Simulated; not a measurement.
Crystals of one structure type (rock salt) and one family of elements, relaxed and computed with HSE06 in a plane-wave PAW code.

```csv
crystal,V (Å³/atom),gap (eV)
NaF,12.47,8.46
KF,19.35,8.10
LiBr,20.50,6.22
KCl,31.93,6.41
NaI,34.15,?
KBr,37.02,5.52
KI,45.57,4.88
```

Problem. Fit a straight line to E_g against V and predict the withheld value.

Solution. Least squares on the 6 shown rows: E_g = -0.103 × V + (9.462), with a scatter of 0.55. For NaI this gives 5.94. The run itself gave 4.65, outside the scatter: the line misses something about this case.

All cells were relaxed under the symmetry of their starts (and spin orders); stability against distortions was not tested throughout. Scalar-relativistic: spin–orbit coupling is off unless named, which matters more the heavier the elements.

Potentials: the later of the program's two PAW sets.
